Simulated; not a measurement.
How far is this Sn4Te from the hull?

Computed with DFT PBE, scalar-relativistic, plane waves, PAW. All cells share a 420 eV cutoff and Γ-centred k meshes spaced at most about 0.3 Å⁻¹ (about 0.25 or finer for metals, 2π included). No spin polarisation.

Energies over the elements count from the elements' standard structures at the same level, with no fitted energy shifts. The references include grey tin.

Temperature and zero-point effects are left out. Spin–orbit coupling, which can matter for Te, is left out. The reference form of Te is held partly by dispersion forces, which this level lacks.

The competitors are the elements and 3 reference phases of this chemical system (from databases or known types: Sn3Te, SnTe, SnTe3), relaxed at the same level; other known phases may be missing.

The candidate was reached from: random cell.

```yaml
crystal:
  lattice:
    - [6.16613, 0.00000, 0.00000]
    - [0.00000, 6.16613, 0.00000]
    - [0.00000, 0.00000, 4.96902]
  atoms:
    - { symbol: Sn, position: [0.75085, 0.75085, 0.00000] }
    - { symbol: Sn, position: [0.24915, 0.24915, 0.00000] }
    - { symbol: Sn, position: [0.75085, 0.24915, 0.00000] }
    - { symbol: Sn, position: [0.24915, 0.75085, 0.00000] }
    - { symbol: Te, position: [0.50000, 0.50000, 0.50000] }
```

Task: Into what would it decompose?

Result: Its formation energy is 0.225 eV/atom. The lowest competing mixture at this composition is this:

```tsv
phase	space group	source	share of atoms	ΔE_f (eV/atom)
Sn	-	element	0.6000	0.000
SnTe	Fm-3m (No. 225)	Materials Project	0.4000	-0.288
```

The mixture lies at -0.115 eV/atom, and the candidate lies 0.34 eV/atom above it. The candidate matches no cell in the subsets of the Crystallography Open Database and the Materials Project at hand. A phase this far over the hull is unlikely to be made.
